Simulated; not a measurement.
Consider the following.

Relaxed NbN (rock salt):

```
NbN
1.0
    0.00000     2.19005     2.19005
    2.19005     0.00000     2.19005
    2.19005     2.19005     0.00000
N Nb
1 1
Direct
  0.00000   0.00000   0.00000
  0.50000   0.50000   0.50000
```

Scan: atom 2 (Nb, nearest neighbour N at 2.190 Å; its periodic images, 3.1 Å or more away, move with it) is displaced along Cartesian [111], direction (0.577, 0.577, 0.577) in Cartesian axes, by s. The other atoms stay.

The numbers are results of PBEsol (plane waves to 420 eV, PAW, scalar-relativistic), not measurements. k mesh 15×15×15 (Γ-centred), Fermi-Dirac smearing 0.05 eV. The energy includes the smearing's −TS. With partly filled bands, energies and forces of such displacements shift with the k mesh and the smearing. NbN is run without spin polarisation. NbN was relaxed with its symmetry unable to fall. This is a high-temperature form of NbN. The zero of ΔE is the undisplaced structure.

The scan covers s from -0.440 to 0.440 Å in 11 points.

Problem. Is the energy the same for equal positive and negative displacements?

Solution. Even: the same for both signs. With its periodic images moving along, the atom's site symmetry in this cell is m-3m.

Problem. What is the energy change at s = 0.440 Å?

Solution. 859 meV/cell.

Problem. What force acts on the atom along the line at s = -0.440 Å?

Solution. 3.97 eV/Å.

Problem. What is the force constant k = d²E/ds² of this move at s = 0?

Solution. 7.48 eV/Å².

Problem. With two atoms in the cell this is the zone-centre optical mode. What wavenumber follows?

Solution. 409 cm⁻¹.

(A displaced cell: forces are minus the slopes of the energy, force constants its curvatures, and phonons follow from these.)
